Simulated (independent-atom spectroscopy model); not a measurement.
**SiNi₂: ion backscattering**

Material: SiNi₂, density 7.662 g/cm³ (from a cell in the Crystallography Open Database). Calculated for a thin film: kinematic factor at the mean atomic weight, Rutherford cross section in the laboratory frame with L'Ecuyer screening, area = atoms × cross section. Energy loss, isotope splitting and nuclear resonances are left out, resolution is ideal, and atoms about as light as the ion give no peak.

Input settings:

```yaml
task: "rbs"
elements: ["Si", "Ni"]
counts: [1, 2]
density: 7.662   # g/cm^3
ion: "Li"
ion_energy: 3.0   # MeV
scattering_angle: 165   # deg
```

Conditions: 3 MeV ⁷Li ions, scattering angle 165°.

| energy (keV) | assignment | relative intensity | kinematic factor | cross section (b/sr) |
| --- | --- | --- | --- | --- |
| 1099 | Si | 11.4 | 0.3665 | 0.232 |
| 1871 | Ni | 100.0 | 0.6236 | 1.02 |
